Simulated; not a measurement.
Monolayer BiCuP2S6 (polar CuInP2S6-type, P3 in the vacuum cell, 10 atoms) under equal strain ε along x and y, atoms relaxed, r²SCAN+D4 (plane waves, PAW). Strained cells keep the 10 atoms and the P3 symmetry: atoms can shift in height within the cell, but ripples longer than the cell are not allowed; words on stability below refer to the unstrained layer.

| ε (%) | tension xx (N/m) | gap on the k-mesh (eV) |
|---|---|---|
| -4 | -3.81 | 2.36 |
| -2 | -1.68 | 2.38 |
| 0 | 0.00 | 2.37 |
| 2 | ? | ? |
| 4 | 2.18 | 2.29 |

Fit the shown tensions and predict the withheld one.

A parabola gives σ = 0.01 + 74.8ε + (-514)ε² N/m, whose slope estimates C11 + C12. At ε = 0.02 that is 1.30 N/m. The run itself gave 1.25 N/m.

Do the same for the gap, with a straight line.

E_g = 2.35 + (-0.97)ε eV gives 2.33 eV. The run gave 2.34 eV. The line catches only the overall fall: the shown gaps are highest at -2 % and drop on both sides. The 6×6 mesh also misses the exact band edges (unstrained: 2.37 eV on the mesh, 2.35 eV with the band path and a denser mesh), so differences of 0.01 to 0.02 eV mean little.

The layer was typed in or built on a layer type; whether it exists free-standing was not checked. Symmetry was held in the r²SCAN+D4 relaxation; whether a distortion lowers the energy is not shown. No spin polarisation was allowed. Scalar-relativistic: spin–orbit coupling is off unless named, which matters more the heavier the elements.

Potentials: the later of the program's two PAW sets.
